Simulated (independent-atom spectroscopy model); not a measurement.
**X-ray reflectivity of WSe₂ / ZrN / Pd / La / SrTiO₃**

Calculated: specular X-ray reflectivity by Parratt recursion with Névot-Croce roughness and Henke factors; no beam divergence or background; θ is the grazing angle of incidence, not 2θ. Photon energy 8047.8 eV; layers from the top.

```tsv
layer	density (g/cm³)	thickness (nm)	roughness of its top (nm)
WSe₂	8.49	3.92	0.9
ZrN	7.02	10.3	0.35
Pd	11.37	50.2	0.28
La	5.28	42.2	0.25
SrTiO₃	5.12	substrate	0.65
```

(θ (°), log₁₀ R): (0.060, -0.01), (0.070, -0.01), (0.080, -0.01), (0.090, -0.01), (0.100, -0.02), (0.110, -0.02), (0.120, -0.02), (0.130, -0.02), (0.140, -0.02), (0.150, -0.02), (0.160, -0.03), (0.170, -0.03), (0.180, -0.03), (0.190, -0.03), (0.200, -0.03), (0.210, -0.04), (0.220, -0.04), (0.230, -0.04), (0.240, -0.05), (0.250, -0.05), (0.260, -0.05), (0.270, -0.06), (0.280, -0.06), (0.290, -0.07), (0.300, -0.07), (0.310, -0.08), (0.320, -0.09), (0.330, -0.10), (0.340, -0.11), (0.350, -0.13), (0.360, -0.15), (0.370, -0.19), (0.380, -0.24), (0.390, -0.33), (0.400, -0.50), (0.410, -0.83), (0.420, -1.27), (0.430, -1.01), (0.440, -0.70), (0.450, -0.58), (0.460, -0.57), (0.470, -0.62), (0.480, -0.71), (0.490, -0.80), (0.500, -0.87), (0.510, -1.00), (0.520, -1.18), (0.530, -1.29), (0.540, -1.37), (0.550, -1.62), (0.560, -2.08), (0.570, -2.33), (0.580, -2.35), (0.590, -2.80), (0.600, -4.23), (0.610, -2.52), (0.620, -2.19), (0.630, -2.23), (0.640, -2.41), (0.650, -2.18)

The reflectivity stays below one half from 0.39° on. Away from its ends the grid shows 3 minima deeper than 0.02 in log₁₀ R, and log₁₀ R is -2.2 at 0.65°.
